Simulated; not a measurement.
# Pressure against volume in Ga2SnO4

It was reached by relaxing an invented guess, and it needn't be the stable form of this composition.

The calculation used DFT PBE, scalar-relativistic, plane waves, PAW. Cutoff 420 eV, Γ-centred 6×6×6 mesh (7-atom cell), Gaussian smearing of 0.02 eV, no spin polarisation.

```xyz
7
Lattice="5.2385 0.0000 0.0000 2.1662 4.7844 0.0000 2.3340 1.3635 4.5433" Properties=species:S:1:pos:R:3 pbc="T T T"
Ga    6.5838    4.1803    4.0702
Ga    4.0729    2.6793    2.9618
Sn    7.0619    4.2178    0.6939
O     5.8967    2.9142    2.9405
O     3.3910    2.8097    1.2213
O     8.4433    4.0617    3.9935
O     5.7512    5.8476    3.7365
```

The cell was set to several volumes, with shape and atoms relaxed at each where symmetry leaves them free. Pressure is positive in compression, and energies count from the lowest row.

```csv
row,V (Å³/atom),P (GPa),ΔE (meV/atom),gap on mesh (eV)
1,14.315,7.41,41.9,2.55
2,14.803,?,?,?
3,15.291,3.35,9.7,2.68
4,15.779,1.60,2.4,2.73
5,16.267,0.00,0.0,2.74
6,16.755,-1.35,2.0,2.76
7,17.243,-2.52,7.9,2.77
8,17.894,-3.86,20.8,2.77
```

Task: Find B = −V·ΔP/ΔV from rows 4 and 6 and from rows 1 and 3, and from the two its slope B′ and its value B0 at zero pressure.

Result: Rows 4 and 6 give −(15.779 + 16.755)/2 × (-1.35 − (1.60))/(16.755 − 15.779) = 49.2 GPa at a mean pressure of 0.12 GPa. Rows 1 and 3 give −(14.315 + 15.291)/2 × (3.35 − (7.41))/(15.291 − 14.315) = 61.6 GPa at a mean pressure of 5.38 GPa. So B′ = (61.6 − 49.2)/(5.38 − (0.12)) = 2.36 and B0 = 49.2 − 2.36 × (0.12) = 48.9 GPa. A third-order Birch–Murnaghan fit to all the energies gives B0 = 47.5 GPa and B′ = 3.2.

Task: Estimate the pressure and energy of row 2.

Result: From row 5, V0 = 16.267 × (1 + (0.00)/48.9) = 16.267 Å³/atom. Murnaghan's form P = (B0/B′)·[(V0/V)^B′ − 1] gives (48.9/2.36) × [(16.267/14.803)^2.36 − 1] = 5.17 GPa; the computed pressure is 5.31 GPa, so the estimate is off by -0.14 GPa. The work of compression from row 3, with the mean of the two pressures, gives ΔE = 9.7 + (5.17 + 3.35)/2 × (15.291 − 14.803)/160.2 × 1000 = 22.7 meV/atom (1 eV/Å³ = 160.2 GPa); the computed value is 22.7 meV/atom.

Task: Fit the gap against pressure through the other rows and estimate it at the computed pressure of row 2.

Result: Over the 7 rows the mean pressure is 0.6614 GPa and the mean gap is 2.714 eV. The sums of products of deviations are S_xx = 88.7 and S_xy = -1.724, so the slope is -1.724/88.7 = -0.01944 (r = -0.95, rms misfit 0.02 eV). At 5.31 GPa the line gives 2.714 + (-0.01944) × (5.31 − 0.6614) = 2.62 eV. The computed value is 2.63 eV, so the line is off by -0.01 eV, no more than the largest miss among the fitted rows (0.03 eV). The rows follow a line poorly: the gap bends, or the lowest transition changes along the series.

Kohn–Sham gaps at this level usually fall short of measured ones. All volumes keep the k mesh of the relaxed cell. A later test with randomly moved atoms came back to the same energy, though modes that don't fit the test's cell weren't probed.

Run times: 9 of the runs behind this (inputs of 7 atoms; 1 unconverged or failed) lasted 65 s to 3.6 min of wall time each (median 3 min), on one thread of Intel Xeon 6975P-C (Granite Rapids). Among them: PBE cell relaxation, 3 min; PBE fixed-volume relaxation (7 runs), 1.9 to 3.6 min each. Launch command: `dft run input.yaml --threads 1 --pin off --max-ram 2560MiB --backend cpu --events-out ev --progress --plain --runs-dir out`. The times give a sense of scale, and aren't a controlled comparison. The hosts were shared with other jobs. The program was a development build.
